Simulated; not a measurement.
**Data sheet: AlNi (DFT)**

AlNi:
```yaml
crystal:
  lattice:
    - [0.00000, 2.89229, 2.89229]
    - [2.89229, 0.00000, 2.89229]
    - [2.89229, 2.89229, 0.00000]
  atoms:
    - { symbol: Ni, position: [0.00000, 0.00000, 0.00000] }
    - { symbol: Ni, position: [0.25000, 0.25000, 0.25000] }
    - { symbol: Al, position: [0.50000, 0.50000, 0.50000] }
    - { symbol: Al, position: [0.75000, 0.75000, 0.75000] }
```

Space group Fd-3m (No. 227); conventional cell a = b = c = 5.785 Å, α = β = γ = 90.00°.

Method: DFT-r²SCAN with PAW potentials. Geometry: relaxed at this level of theory. Other levels are named where they apply.

**Cell and energy**

- Volume per atom = 12.10 Å³
- Density = 5.88 g/cm³
- Formation energy from the elements (no fitted shifts) = -33 kJ/mol of atoms

**Electronic structure**

- Electronic character = metallic (no gap)
- Density of states at the Fermi level = 0.42 states/eV per atom (mean over ±0.08 eV)

**Magnetism**

- Magnetic order: non-magnetic (starting moments vanished)

**Mechanics**

Bulk modulus (Birch–Murnaghan fit): 163 GPa
Pressure derivative B′: 4.4
Elastic constants (relaxed ions, GPa): C11 = 138, C12 = 176, C44 = 118
Mechanical stability: unstable (C has a negative eigenvalue)

**Charges**

Bader charges: Ni -1.12, Al +1.12 e

The start of the workflow was typed in or built on a structure type; neither database checked (COD, Materials Project) lists it. It is not the phase usual at ambient conditions (space group No. 221). Symmetry was held in the r²SCAN relaxation. The workflow began spin-polarised and lost its moments. As this level gives no gap, shear constants depend on the k-mesh and smearing (Fermi–Dirac, 0.1 eV here). The references are the lowest solids computed at this level, not always the standard phases.

Potentials: the earlier of the program's two PAW sets. The files were generated under PBE; for other functionals the program regenerates the frozen cores, and for LDA and PBEsol the local potential too.
